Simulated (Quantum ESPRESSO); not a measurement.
Field gradients of SrCa(HI)$_{2}$ from a PBE PAW density (pw.x of a modified build of Quantum ESPRESSO, JTH datasets) with the all-electron reconstruction of Petrilli and co-workers. The input of pw.x:

```
&CONTROL
  calculation = 'scf'
  prefix = 'x'
  pseudo_dir = './pseudo'
  outdir = './out'
  tprnfor = .true.
/
&SYSTEM
  ibrav = 0
  nat = 6
  ntyp = 4
  ecutwfc = 60
  ecutrho = 240
  occupations = 'fixed'
  nbnd = 22
/
&ELECTRONS
  conv_thr = 1e-11
/
ATOMIC_SPECIES
Sr 87.620 Sr.GGA_PBE-JTH.UPF
Ca 40.078 Ca.GGA_PBE-JTH.UPF
H 1.008 H.GGA_PBE-JTH.UPF
I 126.904 I.GGA_PBE-JTH.UPF
CELL_PARAMETERS angstrom
    4.142321486000     0.000000000000     0.000000000000
    0.000000000000     4.142321486000     0.000000000000
    0.000000000000     0.000000000000     9.888002777000
ATOMIC_POSITIONS crystal
Sr     0.000000000000     0.500000000000     0.129866216100
Ca     0.500000000000     0.000000000000     0.871516467300
H      0.500000000000     0.500000000000    -0.006989841900
H      0.000000000000     0.000000000000    -0.006989841900
I      0.000000000000     0.500000000000     0.714592652500
I      0.500000000000     0.000000000000     0.298004347900
K_POINTS automatic
6 6 3 0 0 0
```
The cell was made here from a computed Materials Project entry: one of 2 Ca replaced by Sr, cell and atoms relaxed (PBE without dispersion, pw.x of Quantum ESPRESSO, symmetry kept). The parent is CaHI in P4/nmm; whether this form has been observed was not checked. The swapped cell is a model, not a known phase. Stability against distortions was not tested. The layers lie 4.1 Å apart; this gap hangs on dispersion, and neither it nor the stacking was checked against the measured crystal.

Vzz is the sum of three terms, each taken along its main axis: the smooth valence density, the ions (nucleus and frozen core) with the augmentation charges of all other spheres, and the all-electron minus smooth density in the atom's own sphere. The split hangs on the datasets.  Cores are frozen. Sr, Ca, I had no test against all-electron runs. Spin–orbit coupling is left out, a limit on I.

| site | smooth valence density | ions and other spheres | own sphere | Vzz (a.u.) |
|---|---|---|---|---|
| Sr (atom 1) | 0.102 | -0.100 | ___ | ___ |
| Ca (atom 2) | 0.103 | -0.102 | ___ | ___ |
| I1 (atom 5) | 0.007 | -0.012 | ___ | ___ |
| I2 (atom 6) | 0.017 | -0.016 | ___ | ___ |

Question: Complete the blanks.

Answer: 
- Sr (atom 1), own sphere: 0.254
- Sr (atom 1), Vzz (a.u.): 0.256
- Ca (atom 2), own sphere: 0.160
- Ca (atom 2), Vzz (a.u.): 0.161
- I1 (atom 5), own sphere: -0.474
- I1 (atom 5), Vzz (a.u.): -0.479
- I2 (atom 6), own sphere: 0.054
- I2 (atom 6), Vzz (a.u.): 0.054
